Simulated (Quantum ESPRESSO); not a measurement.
**SiO2 (P4₃2₁2) under strain**

```xyz
12
Lattice="4.9756 0.0000 0.0000 0.0000 4.9756 0.0000 0.0000 0.0000 6.9009" Properties=species:S:1:pos:R:3 pbc="T T T"
Si     0.9734     0.9734     0.0000
Si     1.5144     3.4612     5.1757
Si     4.0022     4.0022     3.4504
Si     3.4612     1.5144     1.7252
O      3.0541     3.6685     4.7208
O      3.7949     0.5663     2.9956
O      1.9215     1.3071     1.2704
O      1.1807     4.4093     6.4460
O      0.5663     3.7949     3.9053
O      1.3071     1.9215     5.6305
O      4.4093     1.1807     0.4548
O      3.6685     3.0541     2.1801
```
The cell was made here from a computed Materials Project entry: atoms relaxed in the unchanged cell (PBE without dispersion, pw.x of a modified build of Quantum ESPRESSO, symmetry kept). The parent is SiO2 in P4₃2₁2. Stability against distortions was not tested.

The last row's change in full: strained by +2 % along the unique axis and by -1 % across it, atoms relaxed (PBE, pw.x of Quantum ESPRESSO); the other rows go along the same path.

Method: field gradients by a PBE PAW density (pw.x of Quantum ESPRESSO, JTH datasets) with the all-electron reconstruction of Petrilli and co-workers, 22.5 Ha, k-mesh 5×5×4 through Γ. Values are those of the named site's first atom. Cores are frozen. Against all-electron runs on small test molecules, this scheme's |Vzz| missed by −6 % on Si, −2 to +6 % on O. Where η passes 0.9 the sign of Vzz means little.

| axial strain (%) | Vzz O (a.u.) |
|---|---|
| -2 | 0.943 |
| 0 | 0.937 |
| +2 | 0.934 |
